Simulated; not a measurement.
Acoustic Bragg mirrors: impedance contrast

Candidates compared on computed values. An acoustic mirror alternates quarter-wave layers of high and low impedance; the larger the ratio, the fewer layers.

The reference row is α-quartz SiO2. Each row is paired with the reference. Frequency 6 GHz, 2 pairs, polycrystalline averages.

Data:

Levels of theory: density: r²SCAN, relaxed cell; longitudinal speed: r²SCAN, elastic tensor, Hill average.

The figures follow from the printed values by these rules: Z = ρ v_l; layer = v_l/4f; ratio = larger Z over smaller Z; isolation ≈ 20 × 2 × log₁₀(ratio), up to a constant set by the substrate.

| crystal | density (g/cm³) | v_l (km/s) | impedance (MRayl) | quarter wave (nm) | impedance ratio | isolation (dB) |
|---|---|---|---|---|---|---|
| PdIn (CsCl type) | 10.54 | 4.12 | 43.42 | 172 | 2.710 | 17 |
| SnSe (rock salt) | 6.03 | 3.95 | 23.82 | 165 | 1.487 | 7 |
| GeSi (wurtzite) | 3.93 | 6.56 | 25.78 | 273 | 1.609 | 8 |
| RbAu (CsCl type) | 6.82 | 2.03 | 13.84 | 84.6 | 1.158 | 3 |
| ZnSnN2 (Pna2₁) | 6.54 | 6.12 | 40.02 | 255 | 2.498 | 16 |
| Ni3Al (Cu3Au type) | 7.69 | 6.60 | 50.75 | 275 | 3.168 | 20 |
| TiCo (CsCl type) | 6.64 | 6.47 | 42.96 | 270 | 2.682 | 17 |
| Nb3Sn (Pm-3n) | 8.85 | 5.02 | 44.43 | 209 | 2.773 | 18 |
| FeNi3 (Cu3Au type) | 8.87 | 6.30 | 55.88 | 263 | 3.488 | 22 |
| NiAl (CsCl type) | 6.06 | 6.90 | 41.81 | 288 | 2.610 | 17 |
| InGaAs2 (R3m, hR4) | 5.42 | 4.51 | 24.44 | 188 | 1.526 | 7 |
| α-quartz SiO2, reference | 2.64 | 6.07 | 16.02 | 253 | 1.000 | 0 |

Model phases, started by placing the elements on a structure type or from a typed cell, with no claim that they are known: SnSe (rock salt). Runs started from generated or typed cells of the structure named: GeSi (wurtzite) (for some of its values); NiAl. No claim is made that these are known or stable phases: GeSi (wurtzite); InGaAs2 (R3m, hR4). Magnetic states: Ni3Al ferromagnetic, as set for this run; TiCo ferrimagnetic, the lowest of the collinear orders tried, though real TiCo is a paramagnet without ordered moments; FeNi3 ferromagnetic, the lowest of the collinear orders tried. Functionals of the SCAN family are commonly reported to give itinerant 3d magnets too large moments. Run without spin polarisation: NiAl. Spin–orbit coupling is left out unless named.

Worked example:

The steps for Nb3Sn:

Z = 8.85 × 5.02 = 44.43 MRayl; quarter wave: 5.02 km/s/(4 × 6 GHz) = 209 nm; impedance ratio: larger of 44.43/16.02 and its inverse = 2.773; isolation: 20 × 2 × log₁₀(2.773) = 18 dB.

Arithmetic for α-quartz SiO2:

- Z = 2.64 × 6.07 = 16.02 MRayl
- quarter wave: 6.07 km/s/(4 × 6 GHz) = 253 nm

Result:

Ranking by impedance ratio, highest first: FeNi3 (3.488 ± 0.11), Ni3Al (3.168 ± 0.10), Nb3Sn (2.773 ± 0.088) ≈ PdIn (2.710 ± 0.086) ≈ TiCo (2.682 ± 0.085) ≈ NiAl (2.610 ± 0.083) ≈ ZnSnN2 (2.498 ± 0.079), GeSi (wurtzite) (1.609 ± 0.051), InGaAs2 (R3m, hR4) (1.526 ± 0.048) ≈ SnSe (rock salt) (1.487 ± 0.047), RbAu (1.158 ± 0.037). The ± follows from allowances picked for this note (density 1 %, longitudinal speed 3 %), carried to first order and added in quadrature, each row's own inputs moving alone; ≈ joins neighbours closer than their two ± added in quadrature. At the edge of that rule, so that a last digit could turn the call: ZnSnN2 and NiAl.

Caveats:

Sputtered films are textured or amorphous and softer than these crystals; shear waves need a mirror of their own. Where several phases of a formula are at hand, those over 0.1 eV/atom above the lowest were not drawn (by r²SCAN where it compared them, else by the largest value; a layered or molecular lowest phase counts only with a dispersion term); other phases could lie lower still. Rows are a sample by related chemistry or structure, familiar materials first, kept where one row at least reaches a ratio of 2.5. Limits of the draw: impedance over 8 MRayl; for moduli and speeds, an anisotropy index under 2.5, no layered crystals; no unfamiliar magnets, and cubic perovskites only if shown or known to be stable. As a rule kept out of such tables: 4f compounds, open-shell compounds run without a Hubbard term, cells found unstable in the tests at hand, cells close to a higher symmetry, and runs set to a pressure or over 12 % in volume from the crystal's fullest run.
